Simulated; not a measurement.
SnAs2Se: balancing the decomposition

All numbers below come from DFT PBE, scalar-relativistic, plane waves, PAW. All cells share a 420 eV cutoff and Γ-centred k meshes spaced at most about 0.3 Å⁻¹ (about 0.25 or finer for metals, 2π included). No spin polarisation.

Energies over the elements count from the elements' standard structures at the same level, with no fitted energy shifts. The references include grey tin.

Temperature and zero-point effects are left out. No dispersion correction is applied, so the spacing and binding between layers, chains or molecules are poorly described (SnSe Pnma). The reference forms of As and Se are held partly by dispersion forces, which this level lacks.

A trial structure of SnAs2Se (reached from: a relaxed cell, shaken at random and relaxed again; relaxed: space group P4/mmm (No. 123), a = 2.866 Å, c = 11.341 Å) has a formation energy of 0.182 eV/atom. At its composition the lowest mixture among the elements and 10 reference phases computed alike (others may be missing) consists of these:

```json
{"phase": "As (solid)", "source": "element", "ΔE_f (eV/atom)": "-0.001"}
{"phase": "SnSe (Pnma)", "source": "Materials Project", "ΔE_f (eV/atom)": "-0.438"}
```

The lowest database cell of As (-0.001) lies slightly below the reference, hence the non-zero entry.

Problem. Write the balanced decomposition and find its energy per atom, per formula unit and per mole of formula units.

Solution. Balancing Sn, As and Se gives SnAs2Se → 2 As + SnSe. The left side holds 4 atoms, and the products take 2/4 (As) and 2/4 (SnSe) of them. The mixture therefore lies at 2/4 × (-0.001) + 2/4 × (-0.438) = -0.220 eV/atom. The reaction energy is -0.220 − (0.182) = -0.402 eV/atom. Times 4 atoms that is -1.608 eV per SnAs2Se, and times 96.485 it is -155 kJ per mole of SnAs2Se. Decomposition is downhill, so the trial structure is unstable against this mixture.
